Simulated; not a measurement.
A starting guess for Cu:

```yaml
crystal:
  lattice:
    - [8.84167, 0.00000, 0.00000]
    - [0.00000, 8.84167, 0.00000]
    - [0.00000, 0.00000, 4.58585]
  atoms:
    - { symbol: Cu, position: [0.46547, 0.87179, 0.00000] }
    - { symbol: Cu, position: [0.53453, 0.12821, 0.00000] }
    - { symbol: Cu, position: [0.62821, 0.96547, 0.50000] }
    - { symbol: Cu, position: [0.37179, 0.03453, 0.50000] }
    - { symbol: Cu, position: [0.96547, 0.62821, 0.50000] }
    - { symbol: Cu, position: [0.03453, 0.37179, 0.50000] }
    - { symbol: Cu, position: [0.12821, 0.53453, 0.00000] }
    - { symbol: Cu, position: [0.87179, 0.46547, 0.00000] }
    - { symbol: Cu, position: [0.76068, 0.43244, 0.50000] }
    - { symbol: Cu, position: [0.23932, 0.56756, 0.50000] }
    - { symbol: Cu, position: [0.06756, 0.26068, 0.00000] }
    - { symbol: Cu, position: [0.93244, 0.73932, 0.00000] }
    - { symbol: Cu, position: [0.26068, 0.06756, 0.00000] }
    - { symbol: Cu, position: [0.73932, 0.93244, 0.00000] }
    - { symbol: Cu, position: [0.56756, 0.23932, 0.50000] }
    - { symbol: Cu, position: [0.43244, 0.76068, 0.50000] }
    - { symbol: Cu, position: [0.81879, 0.18121, 0.74933] }
    - { symbol: Cu, position: [0.18121, 0.81879, 0.25067] }
    - { symbol: Cu, position: [0.31879, 0.31879, 0.24933] }
    - { symbol: Cu, position: [0.68121, 0.68121, 0.75067] }
    - { symbol: Cu, position: [0.18121, 0.81879, 0.74933] }
    - { symbol: Cu, position: [0.81879, 0.18121, 0.25067] }
    - { symbol: Cu, position: [0.68121, 0.68121, 0.24933] }
    - { symbol: Cu, position: [0.31879, 0.31879, 0.75067] }
    - { symbol: Cu, position: [0.39497, 0.60503, 0.00000] }
    - { symbol: Cu, position: [0.60503, 0.39497, 0.00000] }
    - { symbol: Cu, position: [0.89497, 0.89497, 0.50000] }
    - { symbol: Cu, position: [0.10503, 0.10503, 0.50000] }
    - { symbol: Cu, position: [0.00000, 0.00000, 0.00000] }
    - { symbol: Cu, position: [0.50000, 0.50000, 0.50000] }
```

Q: What pressure and largest force component does the unnamed program at the PBE level (PAW) find here?

A: 3.5 GPa and 0.38 eV/Å.

Q: Cell and atoms are relaxed under the start's symmetry. What changes?

A: The volume grows by 2.2 % and the energy changes by -10 meV/atom; space group P4_2/mnm. Structure at the end of this first relaxation, on a coarse k-mesh:
```yaml
crystal:
  lattice:
    - [8.84175, 0.00000, 0.00000]
    - [0.00000, 8.84175, 0.00000]
    - [0.00000, 0.00000, 4.68820]
  atoms:
    - { symbol: Cu, position: [0.46194, 0.86680, 0.00000] }
    - { symbol: Cu, position: [0.53806, 0.13320, 0.00000] }
    - { symbol: Cu, position: [0.63320, 0.96194, 0.50000] }
    - { symbol: Cu, position: [0.36680, 0.03806, 0.50000] }
    - { symbol: Cu, position: [0.96194, 0.63320, 0.50000] }
    - { symbol: Cu, position: [0.03806, 0.36680, 0.50000] }
    - { symbol: Cu, position: [0.13320, 0.53806, 0.00000] }
    - { symbol: Cu, position: [0.86680, 0.46194, 0.00000] }
    - { symbol: Cu, position: [0.76454, 0.43324, 0.50000] }
    - { symbol: Cu, position: [0.23546, 0.56676, 0.50000] }
    - { symbol: Cu, position: [0.06676, 0.26454, 0.00000] }
    - { symbol: Cu, position: [0.93324, 0.73546, 0.00000] }
    - { symbol: Cu, position: [0.26454, 0.06676, 0.00000] }
    - { symbol: Cu, position: [0.73546, 0.93324, 0.00000] }
    - { symbol: Cu, position: [0.56676, 0.23546, 0.50000] }
    - { symbol: Cu, position: [0.43324, 0.76454, 0.50000] }
    - { symbol: Cu, position: [0.81843, 0.18157, 0.74940] }
    - { symbol: Cu, position: [0.18157, 0.81843, 0.25060] }
    - { symbol: Cu, position: [0.31843, 0.31843, 0.24940] }
    - { symbol: Cu, position: [0.68157, 0.68157, 0.75060] }
    - { symbol: Cu, position: [0.18157, 0.81843, 0.74940] }
    - { symbol: Cu, position: [0.81843, 0.18157, 0.25060] }
    - { symbol: Cu, position: [0.68157, 0.68157, 0.24940] }
    - { symbol: Cu, position: [0.31843, 0.31843, 0.75060] }
    - { symbol: Cu, position: [0.40135, 0.59865, 0.00000] }
    - { symbol: Cu, position: [0.59865, 0.40135, 0.00000] }
    - { symbol: Cu, position: [0.90135, 0.90135, 0.50000] }
    - { symbol: Cu, position: [0.09865, 0.09865, 0.50000] }
    - { symbol: Cu, position: [0.00000, 0.00000, 0.00000] }
    - { symbol: Cu, position: [0.50000, 0.50000, 0.50000] }
```

The start of the workflow was typed in or built on a structure type; neither database checked (COD, Materials Project) lists it. It is not the phase usual at ambient conditions (space group No. 225). The PBE relaxation kept the symmetry of its start; whether a distortion lowers the energy is not shown. The run is not spin-polarised.

Potentials: the later of the program's two PAW sets.
